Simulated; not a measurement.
## SrI2 and its competing phases

Method: DFT PBE+D3(BJ), scalar-relativistic, plane waves, PAW. Settings: cutoff 420 eV, Γ-centred meshes spaced at most about 0.3 Å⁻¹ (2π included), Gaussian smearing. No spin polarisation.

Energies over the elements count from the elements' standard structures at the same level, with no fitted energy shifts.

All energies are static (0 K, no zero-point motion). Spin–orbit coupling, which can matter for I, is left out.

The competitors are the elements and 1 reference phase of this chemical system (from databases or known types: SrI2), relaxed at the same level; other known phases may be missing.

The candidate was reached from: sheets of the NdI2 type stacked in turn.

```yaml
crystal:
  lattice:
    - [4.06295, 0.00000, 0.00000]
    - [0.00000, 4.06295, 0.00000]
    - [0.00000, 0.00000, 7.98508]
  atoms:
    - { symbol: Sr, position: [0.00000, 0.00000, 0.00000] }
    - { symbol: I, position: [0.50000, 0.50000, 0.23867] }
    - { symbol: I, position: [0.50000, 0.50000, 0.76133] }
```

Problem. Is it stable, and against what?

Solution. Not the lowest form: another structure of the same formula lies lower. Its formation energy is -1.578 eV/atom. The lowest competing phase at this composition is this:

| phase | space group | source | share of atoms | ΔE_f (eV/atom) |
| --- | --- | --- | --- | --- |
| SrI2 | Pnma (No. 62) | Materials Project | 1.0000 | -1.733 |

The candidate lies 155 meV/atom above this phase. The candidate matches no cell in the subsets of the Crystallography Open Database and the Materials Project at hand. It is metastable at best. Whether it is a true minimum wasn't tested by phonons.
